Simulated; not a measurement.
BeS (zinc blende, F-43m) under volume change, plane-wave PAW r²SCAN, scaled uniformly.

```json
[
 {"V (Å³/atom)": "13.126", "E − E(relaxed) (meV/atom)": "?", "P (GPa)": "?", "gap on the k-mesh (eV)": "?"},
 {"V (Å³/atom)": "13.559", "E − E(relaxed) (meV/atom)": "17.4", "P (GPa)": "6.78", "gap on the k-mesh (eV)": "3.44"},
 {"V (Å³/atom)": "13.992", "E − E(relaxed) (meV/atom)": "4.2", "P (GPa)": "3.15", "gap on the k-mesh (eV)": "3.52"},
 {"V (Å³/atom)": "14.425", "E − E(relaxed) (meV/atom)": "0.0", "P (GPa)": "0.00", "gap on the k-mesh (eV)": "3.59"},
 {"V (Å³/atom)": "14.857", "E − E(relaxed) (meV/atom)": "3.8", "P (GPa)": "-2.72", "gap on the k-mesh (eV)": "3.65"},
 {"V (Å³/atom)": "15.290", "E − E(relaxed) (meV/atom)": "?", "P (GPa)": "?", "gap on the k-mesh (eV)": "?"},
 {"V (Å³/atom)": "15.723", "E − E(relaxed) (meV/atom)": "31.0", "P (GPa)": "-7.14", "gap on the k-mesh (eV)": "3.76"}
]
```

Task: Some entries are withheld; supply them.

Result: 
- 15.290, E − E(relaxed) (meV/atom): 14.4
- 15.290, P (GPa): -5.09
- 15.290, gap on the k-mesh (eV): 3.71
- 13.126, E − E(relaxed) (meV/atom): 41.3
- 13.126, P (GPa): 10.97
- 13.126, gap on the k-mesh (eV): 3.36

Task: What does a third-order Birch–Murnaghan fit give for V₀, B₀ and B′?

Result: V₀ = 14.43 Å³/atom, B₀ = 97.5 GPa, B′ = 3.8.

Task: How does the gap respond to pressure near equilibrium?

Result: dE_g/d ln V ≈ 2.2 eV, so dE_g/dP = −(dE_g/d ln V)/B₀ ≈ -23 meV/GPa (for the gap sampled on this mesh).

The cell was relaxed with r²SCAN under the symmetry of its start.

Potentials: the later of the program's two PAW sets.
